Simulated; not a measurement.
Given:

ZrMo:
```cif
data_MoZr
_chemical_formula_sum 'Mo1 Zr1'
_space_group_name_H-M_alt 'P 1'
_space_group_IT_number 1
_cell_length_a 3.83366
_cell_length_b 3.83366
_cell_length_c 3.83366
_cell_angle_alpha 60.000
_cell_angle_beta 60.000
_cell_angle_gamma 60.000
loop_
_space_group_symop_operation_xyz
  'x, y, z'
loop_
_atom_site_label
_atom_site_type_symbol
_atom_site_fract_x
_atom_site_fract_y
_atom_site_fract_z
_atom_site_occupancy
Mo1 Mo 0.00000 0.00000 0.00000 1
Zr1 Zr 0.50000 0.50000 0.50000 1
```

This is the PBEsol-relaxed structure.

Task: All from PBEsol in a plane-wave PAW code, unless another level is named. Estimate the bulk modulus (Birch–Murnaghan fit).

Result: 126 GPa.

Task: And the highest zone-centre frequency?

Result: 236 cm⁻¹.

Task: What about the elastic constants (relaxed ions, GPa)?

Result: C11 = 281, C12 = 45.4, C44 = -109.

Space group Fm-3m (rock salt). The start of the workflow was typed in or built on a structure type; neither database checked (COD, Materials Project) lists it. Whether it is the stable phase at ambient conditions was not checked. The PBEsol relaxation kept the symmetry of its start. At this level the phase is mechanically unstable. The run is not spin-polarised. Its formation energy is positive at this level, so the cell may be metastable or incomplete. As this level gives no gap, shear constants depend on the k-mesh and smearing (Fermi–Dirac, 0.1 eV here). As this level gives no gap, phonon frequencies hold no LO–TO term and depend on the k-mesh and smearing (Fermi–Dirac, 0.1 eV here).

Potentials: the earlier of the program's two PAW sets. The files were generated under PBE; for other functionals the program regenerates the frozen cores, and for LDA and PBEsol the local potential too.
